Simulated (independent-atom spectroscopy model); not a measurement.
**KBiW₂O₈: electron backscattering and penetration**

Material: KBiW₂O₈, density 7.13 g/cm³ (from a DFT-relaxed cell). Monte Carlo simulation with 6000 electron tracks, free-atom Dirac elastic cross sections and the Joy-Luo stopping power; no straggling, secondaries or channelling.

Beam tilt 70° from the normal.

| beam (keV) | backscatter coefficient | mean exit energy / beam energy | depth holding 99 % of tracks (nm) | median deposition depth (nm) | radius holding 90 % of exits (nm) |
| --- | --- | --- | --- | --- | --- |
| 7 | 0.62 | 0.81 | 220 | 51 | 130 |
| 20 | 0.65 | 0.84 | 1200 | 290 | 670 |
| 30 | 0.66 | 0.85 | 2300 | 550 | 1200 |

Run: 1.1 s of CPU time on 1 thread of Intel(R) Xeon(R) Processor @ 2.60GHz (shared host), peak memory 0.87 GiB.
